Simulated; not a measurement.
zincblende-structured YbC

Level of theory: DFT, PBE+U (U_eff = 6 eV on Yb 4f), scalar-relativistic, collinear spin; plane waves to 420 eV with PAW datasets, Γ-centred 10×10×10 mesh, 0.05 eV Gaussian smearing. The datasets are the program's generated set soft_2.

```xyz
2
Lattice="0.0000 2.6608 2.6608 2.6608 0.0000 2.6608 2.6608 2.6608 0.0000" Properties=species:S:1:pos:R:3 pbc="T T T"
Yb    0.0000    0.0000    0.0000
C     1.3304    1.3304    1.3304
```

This is a trial structure made by placing the elements on a prototype's sites, so it needn't be the stable form.

Magnetic state: ferromagnetic, site spin moments Yb 0.96 μB.

The run above is the reference. The same cell was run again with other input settings; several of them aren't fit for production, so the rows show the settings' effect and aren't properties of the material.

```tsv
keys changed	outcome	ΔE (meV/atom)	P (GPa)	gap on the mesh (eV)	cell moment (μB)	largest force component (eV/Å)	SCF iterations	rough core-seconds	new warnings
none (reference)	converged	0.0	0.0	metal	0.92	0.000	–	–	–
scf.eigensolver.kind: "davidson"; basis.precision: "f64"	converged	0.0	0.0	metal	0.92	0.000	27	150	–
scf.initial_density.chi_scale: 0.3; scf.algorithm: "direct_min"	converged	0.0	0.0	metal	0.92	0.000	24	210	–
```

These changes also left energy (to 0.1 meV/atom), pressure, gap, moment and forces as in the reference: scf.mixing.algorithm: "msr1"; scf.mixing.beta: 0.3 | scf.mixing.algorithm: "msr1"; scf.mixing.beta: 0.9; scf.convergence.dr2_threshold: 0.0001; scf.occupations.method: "gaussian" → "methfessel_paxton".

ΔE is the energy with the smearing extrapolated to zero. It is left out where the change alters the Hamiltonian or the spin treatment. The varied runs start from atomic densities (corrected by the program's trained start where that serves), with the default search for lower states unless a row changes it, while the reference went on from a saved state, so a magnet may end in another state whatever the setting.

**Question.** What happens with these changes: scf.convergence.dr2_threshold: 0.0001; scf.n_extra_bands: 8; scf.occupations.method: "gaussian" → "fermi_dirac"; scf.occupations.width: 0.05 → 0.3?

**Answer.** outcome converged, ΔE (meV/atom) -3.9, P (GPa) 3.0, gap on the mesh (eV) metal, cell moment (μB) 0.89, largest force component (eV/Å) 0.000, SCF iterations 29, rough core-seconds 170, new warnings force scf threshold loose; stress scf threshold loose.

**Question.** What happens with these changes: basis.xc_grid: 3; hamiltonian.xc: "pbe" → "rpbe"; scf.lower_state_search: "off"?

**Answer.** outcome converged, P (GPa) 7.9, gap on the mesh (eV) metal, cell moment (μB) 0.00, largest force component (eV/Å) 0.000, SCF iterations 38, rough core-seconds 60, new warnings negative dielectric reading; seeded moment not kept.

1 further run (cut off, refused for memory, with changed atoms or starts, or in doubt) is left out.

Of the reference: With a Hubbard U or exact exchange the result depends on the state in which the open shell ends, and a lower one can't be excluded. These numbers lack spin–orbit coupling. The order of the orbitals lowers the symmetry, along an axis that is one of several equivalent ones. Site moments are of spin, integrated over atomic spheres. A U this large suits insulating oxides and halides; in metallic or weakly ionic compounds it tends to overlocalise the f shell and to swell the cell, often by several per cent. Moments, order and f weight that it makes in a metal aren't predictions.

Hardware used for the timed runs behind this: 2 threads of Arm Neoverse N1. The hosts were shared with other jobs. The program was a development build.
